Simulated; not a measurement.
Values for one crystal, relaxed and computed with plane-wave PAW PBEsol; other levels are named.

```yaml
volume_per_atom: 15.52 Å³
electronic_character: metallic (no gap)
Young's modulus: 206 GPa
Elastic constants (relaxed ions, GPa): C11 = 301, C12 = 98.5, C44 = 67.6
zone_centre_stability: no imaginary mode at Γ
Formation energy from the elements (no fitted shifts): -1.55 eV/atom
Density of states at the Fermi level: 1.4 states/eV per atom (mean over ±0.08 eV)
```

**Question.** Pick the material that matches.
A. CeN, rock salt
B. CdSe, rock salt
C. CoGe, rock salt
D. LaN, P4/nmm (La on 2c, N on 2c)

**Answer.** A, CeN, rock salt

Space group Fm-3m (rock salt). The workflow started from a Materials Project entry (that database holds measured and hypothetical structures alike); the Crystallography Open Database files this formula in space group No. 225, but the cells were not matched. Its standing as an ambient phase is unchecked. Symmetry was held in the PBEsol relaxation. The workflow began spin-polarised and lost its moments. The 4f shell is in the valence. No Hubbard U is applied. As this level gives no gap, shear constants depend on the k-mesh and smearing (Fermi–Dirac, 0.1 eV here). On the denser mesh and wider smearing of the elastic run this cell carries a stress of 0.7 GPa. The references are the lowest solids computed at this level, not always the standard phases (solids in place of the gases). Spin–orbit coupling is left out wherever it is not named.

Potentials: the later of the program's two PAW sets.
